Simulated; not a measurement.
BeSnN2 in space group R-3m (No. 166; Be on 3a, Sn on 3b, N on 6c) at seven volumes, LDA (plane waves, PAW), shape and atoms relaxed at each. One row is withheld.

| V (Å³/atom) | P (GPa) |
|---|---|
| 8.522 | 24.04 |
| 8.802 | 14.72 |
| 9.083 | ? |
| 9.364 | 0.01 |
| 9.645 | -5.77 |
| 9.926 | -10.68 |
| 10.207 | -14.90 |

Q: Fit the shown pressures and predict the withheld one.

A: P = (3/2)B₀(x^(7/2) − x^(5/2))[1 + (3/4)(B′ − 4)(x − 1)] with x = (V₀/V)^(2/3). Least squares on the six rows gives V₀ = 9.364 Å³/atom, B₀ = 208 GPa, B′ = 4.31. At V = 9.083, x = 1.0205 and P = 6.77 GPa. The run itself gave 6.78 GPa.

The start of the workflow was typed in or built on a structure type; neither database checked (COD, Materials Project) lists it. Its standing as an ambient phase is unchecked. The cell was relaxed with LDA under the symmetry of its start. At this level the phase is dynamically unstable (imaginary phonons). Scalar-relativistic: spin–orbit coupling is off unless named, which matters more the heavier the elements.

Potentials: the earlier of the program's two PAW sets. The files were generated under PBE; for other functionals the program regenerates the frozen cores, and for LDA and PBEsol the local potential too.
